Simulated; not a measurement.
## Sr2YBiO6: ⁸⁷Sr nuclear quadrupole resonance

Cell: a computed structure from the Materials Project (it need not be an observed phase), taken as it stands.

Space group Pn-3:1 (No. 201); a = 8.5477 Å.

```csv
site,Wyckoff,site symmetry,x,y,z
Sr1,2a,23.,0.5000,0.5000,0.5000
Sr3,6d,222..,0.0000,0.0000,0.5000
Y,4b,.-3.,0.2500,0.2500,0.2500
Bi,4c,.-3.,0.7500,0.7500,0.7500
O,24h,1,0.2147,0.2940,0.5067
```

One atom of each set is listed.

Method: Kohn–Sham DFT, PBE, plane waves and PAW, scalar-relativistic, 420 eV cutoff, Γ-centred 3×3×3 k-points, Fermi–Dirac smearing 0.02 eV.

⁸⁷Sr: I = 9/2, Q = 305.0 mb (year-2017 value). Static lattice, zero field.

Problem. Predict the zero-field ⁸⁷Sr lines of each site.

Solution. For I = 9/2 and η = 0 the lines are |C_Q|/24 times 1, 2, 3 and 4; η shifts the lowest up most. Sites with |C_Q| under 0.05 MHz are left out.

| site | atoms | V_zz (10²¹ V/m²) | C_Q (MHz) | η | line frequencies (MHz) |
| --- | --- | --- | --- | --- | --- |
| Sr3 | 6 | 13.81 | 102 | 0.02 | 4.26, 8.48, 12.7, 17.0 |

Without spin–orbit coupling (the program notes it for Sr) the gradients can shift by some per cent, and by up to a factor of two, as the program warns.

Time and hardware: the run behind this (40 atoms in its input) needed 42 s (wall time) on one thread of Intel Xeon Platinum 8375C (Ice Lake). Launch command: `dft run input.yaml --threads 1 --pin off --max-ram 2560MiB --backend cpu --events-out ev --progress --plain --runs-dir out`. The host was shared with other jobs. The program was a development build.
